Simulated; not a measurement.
An input:

Input:
```yaml
crystal:
  lattice:
    - [3.2123373397, 0.0, 0.0]
    - [-1.6061686698, 2.7819657417, 0.0]
    - [0.0, 0.0, 5.1308465647]
  atoms:
    - { symbol: Mg, position: [0.3333333333, 0.6666666667, 0.25] }
    - { symbol: Mg, position: [0.6666666667, 0.3333333333, 0.75] }
kpoints:
  mp_grid: { grid: [15, 15, 8] }
basis: { xc_grid: 2 }
hamiltonian:
  xc: pbe
  pseudopotentials: { paw: { folder: ./paw }, kind: paw }
scf:
  occupations: { method: gaussian, width: 0.1 }
relax:
  f_tol: 0.01
  max_steps: 60
  cell: { stress_tol: 0.008 }
output: { eigenvalues: true }
```

Problem. How many symmetry operations and irreducible k-points will the run report?

Solution. 24 operations, 135 of 1800 k-points.

Problem. With a cutoff of 420 eV, how many plane waves at Γ?

Solution. 905.

It took very roughly 9 core-seconds on shared server cores.

Space group P6_3/mmc (hcp (Mg type)). The PBE relaxation kept the symmetry of its start.

Potentials: the earlier of the program's two PAW sets.

The program is a plane-wave DFT code.
